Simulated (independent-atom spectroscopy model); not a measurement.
Simulated microprobe data: single-scattering Monte Carlo (8000 tracks, Dirac elastic cross sections, Joy-Luo stopping), k-ratios against notional pure-element standards, absorption on the way out, no fluorescence or Coster-Kronig feeding. H to Be give no line.

Task: At 20 keV and take-off angle 40° a compound of density 7.692 g/cm³ gives the k-ratios Y Lα 0.203, Ni Kα 0.711. It holds only these elements. What is its simplest formula?

Result: The composition follows by iterating the matrix correction: Y₂Ni₇, with mass fractions Y 30.2 %, Ni 69.8 %. The matrix corrections, mass fraction over k-ratio, are Y 1.49, Ni 0.98; the escaping fractions of the generated X-rays are Y 0.51, Ni 0.97.

Run: 0.74 s of CPU time on 1 thread of Intel(R) Xeon(R) Processor @ 2.60GHz (shared host), peak memory 0.87 GiB. The time includes the standards where they had not yet been cached.
